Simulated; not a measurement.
GdTl3 (Cu3Au type, Pm-3m) under volume change, plane-wave PAW r²SCAN, scaled uniformly.

| V (Å³/atom) | E − E(relaxed) (meV/atom) | P (GPa) |
|---|---|---|
| 24.384 | 43.5 | 6.35 |
| 25.188 | 18.1 | 3.84 |
| 25.992 | … | … |
| 26.796 | 0.0 | 0.00 |
| 27.600 | 3.8 | -1.46 |
| 28.404 | 14.2 | -2.67 |
| 29.207 | … | … |

Problem. Fill in the missing entries.

Solution. 
- 29.207, E − E(relaxed) (meV/atom): 30.2
- 29.207, P (GPa): -3.67
- 25.992, E − E(relaxed) (meV/atom): 4.2
- 25.992, P (GPa): 1.75

Problem. What does a third-order Birch–Murnaghan fit give for V₀, B₀ and B′?

Solution. V₀ = 26.80 Å³/atom, B₀ = 53.0 GPa, B′ = 5.1.

The workflow started from a Materials Project entry (that database holds measured and hypothetical structures alike); the Crystallography Open Database files this formula in space group No. 221, but the cells were not matched. Whether it is the stable phase at ambient conditions was not checked. The r²SCAN relaxation kept the symmetry of its start, as lowered by the spin order; whether a distortion lowers the energy is not shown. Spin order of the final state: antiferromagnetic, chosen from 4 collinear starts compared on coarse meshes (ties went to the first, and starts can fall back to one state), not a proven ground state. Caveat: open 4f shells can settle in a state that is not the lowest. Other orbital occupations within this spin state were not tried. No Hubbard U is applied. Scalar-relativistic: spin–orbit coupling is off unless named, which matters more the heavier the elements.

Potentials: the later of the program's two PAW sets.
